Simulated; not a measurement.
# La started on a Zn site in spinel ZnGa2O4, 56 atoms, charge 0

Method: DFT, PBEsol, PAW, plane waves.

Input:

```yaml
crystal:
  lattice:
    - [8.340016, 0.000000, 0.000000]
    - [0.000000, 8.340016, 0.000000]
    - [0.000000, 0.000000, 8.340016]
  atoms:
    - { symbol: La, position: [0.877518, 0.373002, 0.371563], spin: 0.2 }
    - { symbol: Ga, position: [0.499045, 0.000491, 0.997206] }
    - { symbol: Ga, position: [0.748791, 0.247947, 0.999840] }
    - { symbol: Ga, position: [0.750666, 0.002206, 0.249124] }
    - { symbol: Ga, position: [0.999614, 0.500440, 0.004456] }
    - { symbol: Ga, position: [0.250673, 0.752898, 0.001563] }
    - { symbol: Ga, position: [0.002652, 0.998068, 0.500400] }
    - { symbol: Ga, position: [0.500819, 0.499346, 0.498200] }
    - { symbol: Ga, position: [0.251126, 0.253333, 0.501754] }
    - { symbol: Ga, position: [0.253429, 0.501956, 0.249256] }
    - { symbol: Ga, position: [0.500601, 0.246490, 0.252050] }
    - { symbol: Ga, position: [0.749796, 0.747502, 0.501351] }
    - { symbol: Ga, position: [0.246112, 0.999939, 0.751458] }
    - { symbol: Ga, position: [0.748629, 0.499093, 0.750721] }
    - { symbol: Ga, position: [0.997984, 0.747450, 0.253018] }
    - { symbol: Ga, position: [0.996848, 0.250112, 0.749959] }
    - { symbol: Ga, position: [0.499275, 0.747059, 0.753741] }
    - { symbol: O, position: [0.508663, 0.007334, 0.235187] }
    - { symbol: O, position: [0.740254, 0.234866, 0.238134], spin: 0.2 }
    - { symbol: O, position: [0.510482, 0.238457, 0.012238] }
    - { symbol: O, position: [0.738504, 0.008214, 0.012280] }
    - { symbol: O, position: [0.012988, 0.514081, 0.242276], spin: 0.2 }
    - { symbol: O, position: [0.237268, 0.733930, 0.242180] }
    - { symbol: O, position: [0.015303, 0.738178, 0.012272] }
    - { symbol: O, position: [0.238738, 0.513748, 0.009722] }
    - { symbol: O, position: [0.012039, 0.010007, 0.737749] }
    - { symbol: O, position: [0.235365, 0.241715, 0.738325] }
    - { symbol: O, position: [0.014153, 0.240819, 0.512380], spin: 0.2 }
    - { symbol: O, position: [0.243645, 0.006404, 0.508595] }
    - { symbol: O, position: [0.262262, 0.258841, 0.261728] }
    - { symbol: O, position: [0.488275, 0.492820, 0.263296] }
    - { symbol: O, position: [0.487203, 0.263718, 0.487379] }
    - { symbol: O, position: [0.260303, 0.494461, 0.489694] }
    - { symbol: O, position: [0.510574, 0.506583, 0.736954] }
    - { symbol: O, position: [0.739435, 0.739112, 0.737313] }
    - { symbol: O, position: [0.508021, 0.739164, 0.512222] }
    - { symbol: O, position: [0.738250, 0.508765, 0.511718], spin: 0.2 }
    - { symbol: O, position: [0.760769, 0.758316, 0.261167] }
    - { symbol: O, position: [0.990834, 0.986963, 0.259165] }
    - { symbol: O, position: [0.986440, 0.762002, 0.488213] }
    - { symbol: O, position: [0.759470, 0.990367, 0.487438] }
    - { symbol: O, position: [0.760850, 0.262586, 0.756970] }
    - { symbol: O, position: [0.991543, 0.489014, 0.764917] }
    - { symbol: O, position: [0.992543, 0.261024, 0.989040] }
    - { symbol: O, position: [0.760559, 0.487806, 0.987965] }
    - { symbol: O, position: [0.262579, 0.763436, 0.759621] }
    - { symbol: O, position: [0.490928, 0.987054, 0.760072] }
    - { symbol: O, position: [0.487141, 0.762326, 0.987485] }
    - { symbol: O, position: [0.258848, 0.991388, 0.985849] }
    - { symbol: Zn, position: [0.374356, 0.876457, 0.377479] }
    - { symbol: Zn, position: [0.375762, 0.371571, 0.874630] }
    - { symbol: Zn, position: [0.126312, 0.123150, 0.124873] }
    - { symbol: Zn, position: [0.875718, 0.870273, 0.878338] }
    - { symbol: Zn, position: [0.631224, 0.622646, 0.125175] }
    - { symbol: Zn, position: [0.625130, 0.127968, 0.625307] }
    - { symbol: Zn, position: [0.123027, 0.627080, 0.625860] }
  symmetry: { detect: false }
kpoints:
  mp_grid: { grid: [1, 1, 1], shift: [0.25, 0.25, 0.25] }
hamiltonian:
  xc: pbesol
magnetization:
  spin_polarized: true
scf:
  occupations: { method: fermi_dirac, width: 0.01 }
relax:
  f_tol: 0.03
  max_steps: 80
  escape_saddle: false
  adjacent_minimum: "off"
output:
  forces: true
  eigenvalues: true
  populations: true
```

Command:

```sh
dft run in.yaml --threads 4 --pin off --max-ram 42750MiB --runs-dir r --events-out ev --progress --plain --backend cuda --devices 0, --max-vram 37GiB
```

The program printed, less machine lines and repeats, with […] for rows cut from tables:

```
La: projections on atomic orbitals take those of the free atom [Kr 4d10] 4f0 5s2 5p6 5d1 6s2, of charge +0.00 (hamiltonian.pseudopotentials.projection_atoms); the dataset's partial waves leave at most 1.9e-5 of an orbital's norm unspanned inside its sphere
Pseudopotentials: kind: paw
Functional definition: PBEsol
  exchange = pbesol_x
  correlation = pbesol_c
Crystal: 56 atoms, lattice volume = 580.097 Å³
Basis set: ecut = 420 eV, 11363 PW (Γ), exchange–correlation on 120×120×120 points (8 copies of the dense FFT grid, shifted against one another)
Bands: 304, of which v1, the nominal top of the filled ones, is band 248 counted from 1 (247 counted from 0)
Symmetry: 1 space group operations
k-points: 1
Non-local potential: La, projectors of the file, l = 0: 3, l = 1: 2, l = 2: 2, l = 3: 3
Non-local potential: Ga, projectors of the file, l = 0: 2, l = 1: 2, l = 2: 3, l = 3: 1
Non-local potential: O, projectors of the file, l = 0: 2, l = 1: 2, l = 2: 1
Non-local potential: Zn, projectors of the file, l = 0: 2, l = 1: 2, l = 2: 3, l = 3: 1
PAW form: soft (Blöchl's): semilocal exchange-correlation on the pseudo side does not see the compensation charge
PAW frozen core: La, regenerated for the run's functional, and the local potential with it (the file was generated under x = pbe(κ = 0.804, μ = 0.2195149727645171), c = pbe(β = 0.06672455060314922))
PAW frozen core: Ga, regenerated for the run's functional, and the local potential with it (the file was generated under x = pbe(κ = 0.804, μ = 0.2195149727645171), c = pbe(β = 0.06672455060314922))
[…]
Initial density: superposition of atomic densities (chi_scale 0.1, normalization cell, long waves kept (reshape's long-wave potential 0.11 eV rms))
Starting moments: Σ|m| = 1 μB on 5 of 56 sites
Initial wavefunctions: pseudopotential atomic-orbital guess
Functional: x = pbesol(κ = 0.804, μ = 0.12345679012345678), c = pbesol(β = 0.046)
SCF iter   1: F=—  HF=-106991.284432 eV  |F-HF|=—  |Δ(HF+E_count)|=         —  Δρ=6.69e-2 (↑6.69e-2 ↓5.53e-2)  dr2=8.85e1  dr2_m=6.97e-1  M=1.000 μB ∫|m|=1.085 μB  β_m=0.30  ethr=3.10e-3  ⟨swp⟩=6.0  Hψ=2428  notcnv=0  defer=35
Mixer restart at iter 1: flushing history
[…]
spin=Collinear: Resta preconditioning applied to the charge; magnetization (m = ρ↑ − ρ↓) channel mixes plain (no charge-response kernel on spin).
SCF iter   2: F=—  HF=-106981.526444 eV  |F-HF|=—  |Δ(HF+E_count)|=    9.76e0  Δρ=3.34e-2 (↑3.34e-2 ↓3.33e-2)  dr2=1.30e1  dr2_m=1.81e-1  M=0.522 μB ∫|m|=0.563 μB  β_m=0.34  ethr=3.10e-3  ⟨swp⟩=3.5  Hψ=1219  notcnv=0  defer=100
[…]
Mixer restart at iter 6: flushing history
[…]
SCF 1 converged in 14 iterations: F = -106985.987554 eV  dr2 = 1.57e-7
[…]
relax step   1: F+E_penalty+E_count = -106985.98755351 eV  Δ(F+E_penalty+E_count) = +0.000e0 eV  max|allowed force component| = 3.952e0 eV/Å  Δτ_max = 0.0000 Å  (14 SCF iters, dr2 threshold 2.25e-5 eV, accepted)
Initial density: handed on by an earlier stage of this run
Starting moments: Σ|m| = 1 μB on 5 of 56 sites; this step starts from the density that it was given
Initial wavefunctions: those handed on with the density
[…]
preconditioner: auto → Resta (q_TF=auto, 2.657 Å⁻¹)  ε∞=5.5  [insulator: Δε(μ)=0.045 eV  Ē_g=16.214 eV  σ=0.010 eV  W_gap=0.81  n_scr=178 (ndim 8)  ℏωp=34.3 eV  f_vac=0.011  D(μ)=17.43/eV (n_scr^D=122)  ε∞_Penn≈5.5]
spin=Collinear: Resta preconditioning applied to the charge; magnetization (m = ρ↑ − ρ↓) channel mixes plain (no charge-response kernel on spin).
[…]
relax step   2: F+E_penalty+E_count = -106989.06719609 eV  Δ(F+E_penalty+E_count) = -3.080e0 eV  max|allowed force component| = 6.052e-1 eV/Å  Δτ_max = 0.1984 Å  (7 SCF iters, dr2 threshold 1.00e-4 eV, accepted)
preconditioner: auto → Resta (q_TF=auto, 2.657 Å⁻¹)  ε∞=5.6  [insulator: Δε(μ)=0.044 eV  Ē_g=16.004 eV  σ=0.010 eV  W_gap=0.80  n_scr=178 (ndim 8)  ℏωp=34.3 eV  f_vac=0.009  D(μ)=18.10/eV (n_scr^D=122)  ε∞_Penn≈5.6]
spin=Collinear: Resta preconditioning applied to the charge; magnetization (m = ρ↑ − ρ↓) channel mixes plain (no charge-response kernel on spin).
[…]
SCF 3 converged in 7 iterations: F = -106989.271041 eV  dr2 = 6.85e-6
  greatest PAW one-centre occupation: 0.998 electrons in one spin orbital (limit 2), on the Ga atom at site 16 (counted from 0), in its partial waves of l = 2
relax step   3: F+E_penalty+E_count = -106989.27104097 eV  Δ(F+E_penalty+E_count) = -2.038e-1 eV  max|allowed force component| = 2.022e-1 eV/Å  Δτ_max = 0.0742 Å  (7 SCF iters, dr2 threshold 2.29e-5 eV, accepted)
[…]
preconditioner: auto → Resta (q_TF=auto, 2.657 Å⁻¹)  ε∞=5.6  [insulator: Δε(μ)=0.044 eV  Ē_g=15.964 eV  σ=0.010 eV  W_gap=0.80  n_scr=178 (ndim 8)  ℏωp=34.3 eV  f_vac=0.010  D(μ)=18.31/eV (n_scr^D=146)  ε∞_Penn≈5.6]
spin=Collinear: Resta preconditioning applied to the charge; magnetization (m = ρ↑ − ρ↓) channel mixes plain (no charge-response kernel on spin).
[…]
SCF 4 converged in 6 iterations: F = -106989.295771 eV  dr2 = 1.55e-6
  greatest PAW one-centre occupation: 0.998 electrons in one spin orbital (limit 2), on the Ga atom at site 5 (counted from 0), in its partial waves of l = 2
relax step   4: F+E_penalty+E_count = -106989.29577098 eV  Δ(F+E_penalty+E_count) = -2.473e-2 eV  max|allowed force component| = 1.599e-2 eV/Å  Δτ_max = 0.0132 Å  (6 SCF iters, dr2 threshold 2.56e-6 eV, accepted)
[…]
preconditioner: auto → Resta (q_TF=auto, 2.657 Å⁻¹)  ε∞=5.6  [insulator: Δε(μ)=0.044 eV  Ē_g=15.965 eV  σ=0.010 eV  W_gap=0.80  n_scr=178 (ndim 8)  ℏωp=34.3 eV  f_vac=0.010  D(μ)=18.27/eV (n_scr^D=146)  ε∞_Penn≈5.6]
spin=Collinear: Resta preconditioning applied to the charge; magnetization (m = ρ↑ − ρ↓) channel mixes plain (no charge-response kernel on spin).
[…]
SCF iter   3: F=—  HF=-106989.295772 eV  |F-HF|=—  |Δ(HF+E_count)|=   8.44e-8  Δρ=2.60e-6 (↑2.52e-6 ↓2.60e-6)  dr2=2.59e-7  dr2_m=1.27e-10  M=0.797 μB ∫|m|=0.859 μB  β_m=0.58  ethr=1.11e-10  ⟨swp⟩=2.0  Hψ=852  notcnv=0
SCF iter   4: F=-106989.295772 eV  HF=-106989.295772 eV  |F-HF|=1.40e-9  |Δ(HF+E_count)|=   1.88e-8  Δρ=4.92e-7 (↑4.84e-7 ↓4.92e-7)  dr2=7.35e-9  dr2_m=8.97e-12  M=0.797 μB ∫|m|=0.859 μB  ethr=2.02e-11  ⟨swp⟩=2.0  Hψ=1719  notcnv=0
SCF 5 converged in 4 iterations: F = -106989.295772 eV  dr2 = 7.35e-9
relax step   5: F+E_penalty+E_count = -106989.29577163 eV  Δ(F+E_penalty+E_count) = -6.451e-7 eV  max|allowed force component| = 1.603e-2 eV/Å  Δτ_max = 0.0000 Å  (4 SCF iters, accepted)
SCF converged after 4 iterations
Magnetization: 0.7967 μB (247.8983 up, 247.1017 down)
Absolute magnetization: 0.8224 μB (∫|ρ↑−ρ↓|, with the PAW one-centre terms)
Spin contamination: 0.0001 ħ² per cell (⟨S²⟩ above its minimum at these occupations)
Per-site moments (μB) at R_I (Å): [(0.008065376127062835, 0.9012428908229374), (0.003921871373314731, 0.817204726236471), (0.005022621478599881, 0.8075970378770346), (0.005003289006538567, 0.8074842530632856), (0.003989556829678398, 0.807820991937622), (0.003850810729603188, 0.8169900962101978), (0.003977901745648397, 0.8077215414405107), (0.003958151200616277, 0.8075940438580413), (0.004897117422
Free energy (F): -106989.295772 eV
Harris-Foulkes:  -106989.295772 eV  (|F-HF|=1.40e-9)
Internal energy: -106989.289197 eV  (E = F + TS)
E sigma→0 (E₀):  -106989.292484 eV
Entropy (-TS):   -0.006575 eV (-0.117 meV/atom)
Fermi energy:    12.373361 eV
--- Per-component energies (eV) ---
  E_band       = 303.397496
  E_kinetic    = 8617.637389
  E_local      = -50635.833694  (includes V_loc(G=0)·N_el)
  E_nonlocal   = 12943.407624
  E_hartree    = 22339.727247
  E_xc         = -4502.847667
  E_vxc        = -4427.977036  (∫ρ·V_xc dr)
  E_paw        = -54119.165807  (= ΣΔE_a)
  E_vpaw       = -10873.364952  (= ΣTr[D̂ρ^β])
  E_aug_tail   = 0.075345  (compensation charges beyond the density's cutoff)
  E_ewald      = -41652.977486
  E_core_change = 20.687852  (= ΣΔE_core)
  E_smearing   = -0.006575  (= −TS)
  E_closure    = -0.000000  (closes the sum)
  Σ components = -106989.295772   (vs F -106989.295772, Δ=0.00e0)
--- Forces (eV/Å), atoms counted from 1 ---
  atom   1  La     0.00594295     0.00389292     0.01162101
  atom   2  Ga    -0.00330067    -0.00150008     0.00269797
  atom   3  Ga     0.00057301     0.00152385     0.00402671
  atom   4  Ga    -0.00164290    -0.00265255     0.00666131
  atom   5  Ga     0.01069978    -0.00595981    -0.00278421
  atom   6  Ga     0.00968004    -0.00246391    -0.00125864
  atom   7  Ga    -0.00470472    -0.00434801    -0.00086390
  atom   8  Ga    -0.00823295     0.00799010    -0.00068473
  atom   9  Ga    -0.00345763     0.00108614    -0.00742699
  atom  10  Ga     0.00715178    -0.00110051     0.00712131
  atom  11  Ga    -0.00381396     0.01213705     0.00275110
  atom  12  Ga    -0.00606964    -0.00302393     0.00130549
  atom  13  Ga     0.00684149    -0.00952160     0.00045225
  atom  14  Ga     0.00001210     0.00124045    -0.00641778
  atom  15  Ga     0.01602564     0.00983401     0.00646491
  atom  16  Ga     0.00906393    -0.00292835     0.00427208
  atom  17  Ga    -0.00032139    -0.00531429    -0.00674652
  atom  18  O      0.00189895     0.00341635     0.00073871
  atom  19  O      0.00472835     0.00274585     0.00051208
  atom  20  O      0.00945672    -0.00351667    -0.00212801
  atom  21  O     -0.00269434     0.00700794    -0.00561103
  atom  22  O     -0.01091696    -0.00375478    -0.00702067
  atom  23  O      0.00157920     0.00487245     0.00163460
  atom  24  O     -0.01167987    -0.00808293     0.00947083
  atom  25  O     -0.01212246    -0.00862578    -0.00040393
  atom  26  O     -0.00226944    -0.00102846     0.00133712
  atom  27  O      0.00330572     0.00035632    -0.00064708
  atom  28  O     -0.00314818     0.00626924    -0.01432583
  atom  29  O     -0.00741448     0.01059892    -0.00151157
  atom  30  O      0.00278155    -0.00926905     0.00483296
  atom  31  O     -0.00194904     0.00061543    -0.00779751
  atom  32  O     -0.00101264     0.00012983     0.00504128
  atom  33  O     -0.00698237     0.00785568     0.00415609
  atom  34  O      0.00506930     0.00094713     0.01098005
  atom  35  O     -0.00526230    -0.00075694     0.00398037
  atom  36  O      0.01136761     0.00459448    -0.00695918
  atom  37  O      0.00973243    -0.00592255    -0.00945999
  atom  38  O      0.00238938    -0.00181788     0.00415694
  atom  39  O     -0.00025148    -0.00330883     0.00142322
  atom  40  O      0.00058373    -0.00041227     0.00337811
  atom  41  O     -0.00499073    -0.00255943     0.00669266
  atom  42  O     -0.00147038     0.00483899    -0.00525901
  atom  43  O     -0.00340874     0.00092576     0.00217277
  atom  44  O      0.00341069    -0.00192386    -0.00723499
  atom  45  O     -0.00112602     0.00826330    -0.00491330
  atom  46  O     -0.00569200    -0.00419292    -0.00401199
  atom  47  O      0.00071588     0.00560209    -0.00465052
  atom  48  O     -0.00023061    -0.00240250    -0.00293325
  atom  49  O     -0.00710032    -0.00335601     0.00305328
  atom  50  Zn    -0.00178954     0.00040275    -0.00112934
  atom  51  Zn    -0.00166593     0.00335610    -0.00038580
  atom  52  Zn     0.00158469    -0.00240457     0.00806139
  atom  53  Zn     0.00340264    -0.00467081    -0.00558117
  atom  54  Zn    -0.00337076    -0.00427681    -0.00085693
  atom  55  Zn    -0.00716209    -0.00639018    -0.00328228
  atom  56  Zn     0.00725462     0.00699140     0.00328123
  max |Σ_I F_I| component: 8.29e-6 eV/Å
--- Band table (eV) ---
  k-point 0 ↑: bands = ["-20.7436", "-10.0650", "-9.9205", "-9.9174", "-9.7243", "-9.3844", "-9.2065", "-9.2039", "-8.8760", "-8.7993", "-8.7983", "-8.5938", "-8.5242", "-8.5223", "-8.5092", "-8.4134", "-8.4086", "-8.4080", "-8.3997", "-8.3983", "-8.3836", "-8.3742", "-8.2979", "-8.2969", "-8.2525", "-8.2519", "-8.2425", "-8.2193", "-8.2182", "-8.2031", "-8.1985", "-8.1971", "-8.1962", "-4.4886",  …
  k-point 0 ↓: bands = ["-20.7364", "-10.0497", "-9.9064", "-9.9034", "-9.7101", "-9.3694", "-9.1875", "-9.1849", "-8.8594", "-8.7850", "-8.7840", "-8.5793", "-8.5064", "-8.5044", "-8.4913", "-8.3958", "-8.3924", "-8.3917", "-8.3831", "-8.3818", "-8.3662", "-8.3591", "-8.2813", "-8.2802", "-8.2348", "-8.2342", "-8.2251", "-8.2040", "-8.2031", "-8.1865", "-8.1834", "-8.1805", "-8.1797", "-4.4807",  …
--- Relaxed structure (5 steps of the walk, 5 accepted, 0 SCFs on fresh bases) ---
  F+E_penalty+E_count = -106989.29577163 eV   max|allowed force component| = 1.603e-2 eV/Å
  atoms:
    - { symbol: La, position: [0.8753794620445791, 0.37481940398408825, 0.37518690412555283] }
    - { symbol: Ga, position: [0.4989154765687541, -0.001677221528082891, 0.99876124353689] }
    - { symbol: Ga, position: [0.7452067845127052, 0.24479136456096032, 0.9911073579553933] }
    - { symbol: Ga, position: [0.7453354859426619, -0.009437899506864472, 0.24524342775682584] }
    - { symbol: Ga, position: [1.0050026645960433, 0.504654356229564, -0.009327183420602406] }
    - { symbol: Ga, position: [0.25152312715239056, 0.7512066368526188, -0.0011476161186356952] }
    - { symbol: Ga, position: [0.005198886030378694, 0.9901918370066177, 0.5049136372460697] }
    - { symbol: Ga, position: [0.49086110191789195, 0.5043320597307812, 0.5049893394050219] }
    - { symbol: Ga, position: [0.2594174195844398, 0.24462643384605604, 0.5051303250414392] }
    - { symbol: Ga, position: [0.25946607780679315, 0.5046131342054222, 0.24501423785705642] }
    - { symbol: Ga, position: [0.49094342575516625, 0.24453773365338766, 0.24528992204097763] }
    - { symbol: Ga, position: [0.7452049796376986, 0.7588864395026962, 0.5050845737301981] }
    - { symbol: Ga, position: [0.25155749759303175, 0.998495850502257, 0.7515450924723756] }
    - { symbol: Ga, position: [0.7451056228746771, 0.504601373827279, 0.7594853879315836] }
    - { symbol: Ga, position: [1.004918179050292, 0.7588476863907448, 0.24497806342419545] }
    - { symbol: Ga, position: [1.0049363905842492, 0.2446722649352024, 0.7593675186664309] }
    - { symbol: Ga, position: [0.49887438209012214, 0.751062460996034, 0.7515829002025279] }
    - { symbol: O, position: [0.5076408388095442, 0.0069858586200958585, 0.23668005524841831] }
    - { symbol: O, position: [0.723740844532579, 0.2233047779564006, 0.22388335746193713] }
    - { symbol: O, position: [0.5075392035769699, 0.23622863428115692, 0.007694345594011774] }
    - { symbol: O, position: [0.7367818361716192, 0.0071163138057776555, 0.007723605277980062] }
    - { symbol: O, position: [0.026416447473419015, 0.525882489940928, 0.22354297317184404] }
    - { symbol: O, position: [0.24256741234730078, 0.7421060136056478, 0.23670930392627182] }
    - { symbol: O, position: [0.01347685684925644, 0.742156624005091, 0.007303179786141501] }
    - { symbol: O, position: [0.2426571999514001, 0.5130619544123199, 0.007420371146991224] }
    - { symbol: O, position: [0.01340465550988528, 0.007025090711462346, 0.7424669413020182] }
    - { symbol: O, position: [0.24252655713780824, 0.2363101341321636, 0.7426398019648182] }
    - { symbol: O, position: [0.026309087013786932, 0.22303978082062792, 0.5263685421696197] }
    - { symbol: O, position: [0.24266081278692506, 0.006907844492935342, 0.5133794085150617] }
    - { symbol: O, position: [0.25682135337658796, 0.26285788546706484, 0.26315228956154896] }
    - { symbol: O, position: [0.49344124688744645, 0.4867017109833986, 0.2633851285498404] }
    - { symbol: O, position: [0.49338294076172384, 0.2626087432247097, 0.48722379249985276] }
    - { symbol: O, position: [0.2567154924101957, 0.486541098007421, 0.48712622516394133] }
    - { symbol: O, position: [0.5074642104329576, 0.5128048074347216, 0.7424198961132323] }
    - { symbol: O, position: [0.7368454980270865, 0.7421237228231153, 0.742585629548421] }
    - { symbol: O, position: [0.5074509981177127, 0.7418763572782687, 0.5134673448659728] }
    - { symbol: O, position: [0.7236468079208147, 0.5257635171502001, 0.5263955311377871] }
    - { symbol: O, position: [0.7632309774712167, 0.7564074788728786, 0.26318427341530826] }
    - { symbol: O, position: [0.9873499223077881, 0.9928788567134862, 0.26317199258647095] }
    - { symbol: O, position: [0.987218542635725, 0.7560660701250468, 0.48706097128699155] }
    - { symbol: O, position: [0.7634315331992952, 0.9928524520194146, 0.48717012633334006] }
    - { symbol: O, position: [0.7632333645143338, 0.26269800849650865, 0.7570492315338344] }
    - { symbol: O, position: [0.9871878157685584, 0.48668041538659984, 0.7565749933446204] }
    - { symbol: O, position: [0.9871924151244323, 0.26291824004805225, 0.9934220268731128] }
    - { symbol: O, position: [0.7632812830963319, 0.4867460702572925, 0.9934536451614357] }
    - { symbol: O, position: [0.26187121026375293, 0.7614193879259481, 0.7618184506763822] }
    - { symbol: O, position: [0.48872468506287503, 0.9881245866728994, 0.7616573659275093] }
    - { symbol: O, position: [0.48866352616809533, 0.7611866608220115, 0.9886411104530451] }
    - { symbol: O, position: [0.261777216543744, 0.9882619139098501, 0.9885582149026726] }
    - { symbol: Zn, position: [0.3751851160840811, 0.8744355678495288, 0.375084183506749] }
    - { symbol: Zn, position: [0.37511207824526305, 0.3745676933770446, 0.8751106070611625] }
    - { symbol: Zn, position: [0.12747268919417684, 0.12266851663389597, 0.12285243150490545] }
    - { symbol: Zn, position: [0.8750420815316482, 0.8747698882688776, 0.8750815425931081] }
    - { symbol: Zn, position: [0.6230084766861709, 0.6270039088863875, 0.12311665312463091] }
    - { symbol: Zn, position: [0.623267517663922, 0.12255877934263634, 0.6274868055016712] }
    - { symbol: Zn, position: [0.12774828460169535, 0.6271042300493723, 0.6275985193540377] }
--- Löwdin populations: 56 sites ---
  site symbol       q [e]    m [muB]
     0     La     10.1214     0.0546
     1     Ga     12.0827     0.0134
[…]
    54     Zn     10.5264     0.0254
    55     Zn     10.5259     0.0241
  spilling = 0.004486 (of n_electrons = 495.000000)
```

Total energies depend on the potentials used, so only differences within one code and one set of settings carry meaning.

One k point and one spin start were run, so the state needn't be the lowest, and an added charge can sit in a band of the host.

Time: 26 s of wall time on one NVIDIA H100 with 4 processor threads, on a host shared with other runs; peak host memory 1.5 GiB.
